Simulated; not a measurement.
GaN:
```
GaN
1.0
    0.00000     2.10973     2.10973
    2.10973     0.00000     2.10973
    2.10973     2.10973     0.00000
Ga N
1 1
Direct
  0.00000   0.00000   0.00000
  0.50000   0.50000   0.50000
```

Relaxed with PBEsol in a plane-wave PAW code. Indices refer to the conventional cell of Fm-3m, a = 4.219 Å, b = 4.219 Å, c = 4.219 Å, α = 90.00°, β = 90.00°, γ = 90.00°.

**Question.** Simulate the powder diffraction pattern (Ag Kα, λ = 0.560885 Å; lines above 1 %) up to 2θ = 30°.

**Answer.** Simulated powder pattern, Ag Kα, λ = 0.560885 Å (kinematic, ideal powder, no thermal factors, no anomalous dispersion; the 30 strongest lines at most, above 1 %, up to 2θ = 30°):

```json
[
 {"2θ (°)": "13.22", "d (Å)": "2.436", "I/Imax (%)": "96", "hkl": "(111)"},
 {"2θ (°)": "15.28", "d (Å)": "2.110", "I/Imax (%)": "100", "hkl": "(200)"},
 {"2θ (°)": "21.67", "d (Å)": "1.492", "I/Imax (%)": "69", "hkl": "(220)"},
 {"2θ (°)": "25.47", "d (Å)": "1.272", "I/Imax (%)": "47", "hkl": "(311)"},
 {"2θ (°)": "26.62", "d (Å)": "1.218", "I/Imax (%)": "23", "hkl": "(222)"}
]
```

This is a known high-pressure phase of the composition, computed here at zero pressure and temperature. Symmetry was held in the PBEsol relaxation; whether a distortion lowers the energy is not shown.

Potentials: the later of the program's two PAW sets.
